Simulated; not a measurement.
**K3MoF6: settings compared**

input.yaml:

```yaml
crystal:
  lattice:
    - [0.0, 4.448583, 4.448583]
    - [4.448583, 0.0, 4.448583]
    - [4.448583, 4.448583, 0.0]
  atoms:
    - { symbol: Mo, position: [0.0, 0.0, 0.0] }
    - { symbol: K, position: [0.25, 0.25, 0.25] }
    - { symbol: K, position: [0.75, 0.75, 0.75] }
    - { symbol: K, position: [0.5, 0.5, 0.5] }
    - { symbol: F, position: [0.7971, 0.2029, 0.2029] }
    - { symbol: F, position: [0.2029, 0.7971, 0.2029] }
    - { symbol: F, position: [0.2029, 0.7971, 0.7971] }
    - { symbol: F, position: [0.7971, 0.2029, 0.7971] }
    - { symbol: F, position: [0.2029, 0.2029, 0.7971] }
    - { symbol: F, position: [0.7971, 0.7971, 0.2029] }
  symmetry: { tolerance: 0.0003 }
kpoints:
  mp_grid: { grid: [4, 4, 4], shift: [0, 0, 0] }
magnetization:
  spin_polarized: false
scf:
  occupations: { method: fermi_dirac }
hamiltonian:
  pseudopotentials: { kind: paw }
  xc: r2scan
basis:
  ecutwfc: 500
output:
  forces: true
  stress: true
  eigenvalues: true
```

The command:

```bash
dft run input.yaml --threads 1 --pin off --max-ram 2560MiB --backend cpu --events-out ev --progress --plain --runs-dir out
```

Origin of the cell: a known structure type with other elements, at an estimated volume, so it need not be a known compound.

The smearing width isn't typed, so it takes its default of 0.1 eV.

Output of this run (shortened):

```
Pseudopotentials: kind: paw
Pseudopotential: Mo, paw, valence charge 14, recommended cutoff 500 eV (meta_gga), Mo.paw
Pseudopotential: K, paw, valence charge 9, recommended cutoff 500 eV (meta_gga), K.paw
Pseudopotential: F, paw, valence charge 7, recommended cutoff 500 eV (meta_gga), F.paw
Functional definition: r2SCAN
  exchange = r2scan_x(k0 = k0, k1 = k1, a1 = a1)
  correlation = r2scan_c
Crystal: 10 atoms, lattice volume = 176.074 Å³
Basis set: ecut = 500 eV, 4477 PW (Γ), exchange–correlation on 192×192×192 points (64 copies of the dense FFT grid, shifted against one another)
Bands: 52, of which v1, the nominal top of the filled ones, is band 42 counted from 1 (41 counted from 0)
Symmetry: 48 space group operations
[… 11 lines left out …]
Initial density: superposition of atomic densities (neutral atoms: chi_scale 0, normalization atom), corrected by the library's trained network
Functional: x = r2scan, c = r2scan; τ floored in thin density (d = 2e-4 eV/Å³)
SCF iter   1: F=—  HF=-14458.482880 eV  Δρ=7.16e-3  dr2=7.03e-2  dr2_τ=3.79e-1
SCF iter   2: F=—  HF=-14458.681030 eV  Δρ=4.24e-3  dr2=5.05e-2  dr2_τ=1.42e-3  defer=8
SCF iter   3: F=—  HF=-14458.678794 eV  Δρ=3.66e-3  dr2=3.93e-2  dr2_τ=2.96e-4  defer=8
SCF iter   4: F=—  HF=-14458.674101 eV  Δρ=1.91e-3  dr2=1.30e-2  dr2_τ=3.29e-4  defer=8
SCF iter   5: F=—  HF=-14458.672610 eV  Δρ=3.77e-4  dr2=2.07e-4  dr2_τ=2.40e-5  defer=8
SCF iter   6: F=—  HF=-14458.672638 eV  Δρ=7.51e-5  dr2=1.42e-5  dr2_τ=1.00e-6  defer=8
SCF iter   7: F=—  HF=-14458.672444 eV  Δρ=1.70e-5  dr2=9.78e-7  dr2_τ=6.02e-8  defer=8
SCF iter   8: F=—  HF=-14458.672444 eV  Δρ=8.20e-6  dr2=1.50e-7  dr2_τ=2.57e-8  defer=8
SCF iter   9: F=-14458.672444 eV  HF=-14458.672444 eV  Δρ=1.56e-6  dr2=8.24e-9  dr2_τ=4.77e-10
SCF 1 converged in 9 iterations: F = -14458.672444 eV  dr2 = 8.24e-9
SCF converged after 9 iterations
Free energy (F): -14458.672444 eV
Harris-Foulkes:  -14458.672444 eV  (|F-HF|=6.13e-9)
Internal energy: -14458.289820 eV  (E = F + TS)
E sigma→0 (E₀):  -14458.481132 eV
Entropy (-TS):   -0.382624 eV (-38.262 meV/atom)
Fermi energy:    8.784152 eV
--- Per-component energies (eV) ---
  E_band       = -837.588528
  E_kinetic    = 2477.184187
  E_local      = -8216.541050  (includes V_loc(G=0)·N_el)
  E_nonlocal   = 624.848840
  E_hartree    = 3167.585319
  E_xc         = -1059.884945
  E_vxc        = -1518.031696  (∫ρ·V_xc dr)
  E_paw        = -6803.799296  (= ΣΔE_a)
  E_vpaw       = -642.079820  (= ΣTr[D̂ρ^β])
  E_aug_tail   = 0.006421  (compensation charges beyond the density's cutoff)
  E_vtau       = 101.848764  (kinetic-family band-sum trace: ∫τ·v_τ [+ j·A + Jᵃ·Aᵃ] dr)
  E_ewald      = -4646.691186
  E_core_change = -0.998108  (= ΣΔE_core)
  E_smearing   = -0.382624  (= −TS)
  Σ components = -14458.672444   (vs F -14458.672444, Δ=0.00e0)
--- Forces (eV/Å), atoms counted from 1 ---
  atom   1  Mo     0.000000    -0.000000     0.000000
[… 4 lines left out …]
  atom   6  F     -0.000000     6.644523    -0.000000
  atom   7  F     -6.644523    -0.000000    -0.000000
  atom   8  F      0.000000    -6.644523     0.000000
  atom   9  F      0.000000    -0.000000     6.644523
  atom  10  F      0.000000    -0.000000    -6.644523
  max |Σ_I F_I| component: 2.66e-15 eV/Å
--- Stress (GPa, compression-positive) ---
       20.489342      -0.000000      -0.000000
        0.000000      20.489342      -0.000000
       -0.000000       0.000000      20.489342
  P = ⅓ Tr σ = 20.4893 GPa (204.893 kbar)
```

The same input was run again with these changes:

1. `basis.ecutrho_ratio` default → 9; `scf.initial_density.chi_scale` default → 0.1
2. `scf.occupations.width` default → 0.3; `scf.occupations.method` fermi_dirac → cold; `kpoints.mp_grid.grid` [4, 4, 4] → [5, 5, 5]
3. `scf.occupations.method` fermi_dirac → cold; `scf.occupations.width` default → 0.15; `crystal.symmetry` { tolerance: 0.0003 } → { detect: false }
4. `scf.occupations` { method: fermi_dirac } → { method: fermi_dirac, width: 5.0 }; `scf.max_iter` default → 100

```csv
run,end,SCF iterations,P (GPa),max force component (eV/Å),moment (μB),ΔE(σ→0) (meV/atom)
base,converged,9,20.49,6.645,–,0
1,converged,11,20.49,6.644,–,0.00
2,converged,8,20.47,6.685,–,0.59
3,converged,12,20.24,6.558,–,6.43
4,converged,10,71.96,10.846,–,1509.69
```

Energies are compared only where functional, datasets, charge and starting cell are the same.

Not properties of the system: run 4 (a smearing of electronvolts).

Caveats of the base run: no moments, though an odd count or open d shells may carry them; the given cell is far from equilibrium, with atoms too close or a volume far off; the k mesh is coarse if the cell is a metal.

Run 2: wide smearing.
Run 4: wide smearing.

The base run took 8.9 s on 1 thread of Intel(R) Xeon(R) 6975P-C (Granite Rapids) (shared host), peak memory 1 GiB, from the program's own first density.
